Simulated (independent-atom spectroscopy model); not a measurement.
## X-ray reflectivity of W / SiO₂

Calculated: specular X-ray reflectivity by Parratt recursion with Névot-Croce roughness and Henke factors; no beam divergence or background; θ is the grazing angle of incidence, not 2θ. Photon energy 6930.3 eV; layers from the top.

```csv
layer,density (g/cm³),thickness (nm),roughness of its top (nm)
W,17.29,2.12,0.71
SiO₂,2.2,substrate,0.14
```

(θ (°), log₁₀ R): (0.100, -0.02), (0.150, -0.03), (0.200, -0.05), (0.250, -0.10), (0.300, -0.33), (0.350, -0.46), (0.400, -0.57), (0.450, -0.67), (0.500, -0.77), (0.550, -0.86), (0.600, -0.95), (0.650, -1.04), (0.700, -1.13), (0.750, -1.21), (0.800, -1.30), (0.850, -1.38), (0.900, -1.46), (0.950, -1.54), (1.000, -1.63), (1.050, -1.71), (1.100, -1.80), (1.150, -1.88), (1.200, -1.97), (1.250, -2.05), (1.300, -2.14), (1.350, -2.23), (1.400, -2.32), (1.450, -2.41), (1.500, -2.51), (1.550, -2.60), (1.600, -2.70), (1.650, -2.80), (1.700, -2.89), (1.750, -2.99), (1.800, -3.09), (1.850, -3.19), (1.900, -3.28), (1.950, -3.37), (2.000, -3.46), (2.050, -3.55), (2.100, -3.62), (2.150, -3.69), (2.200, -3.76), (2.250, -3.81), (2.300, -3.86), (2.350, -3.90), (2.400, -3.94), (2.450, -3.97), (2.500, -4.00), (2.550, -4.02), (2.600, -4.05), (2.650, -4.07), (2.700, -4.09), (2.750, -4.11), (2.800, -4.14), (2.850, -4.16), (2.900, -4.19), (2.950, -4.21), (3.000, -4.24), (3.050, -4.27)

The reflectivity stays below one half from 0.3° on. Away from its ends the grid shows no minima deeper than 0.02 in log₁₀ R, and log₁₀ R is -4.3 at 3.05°.
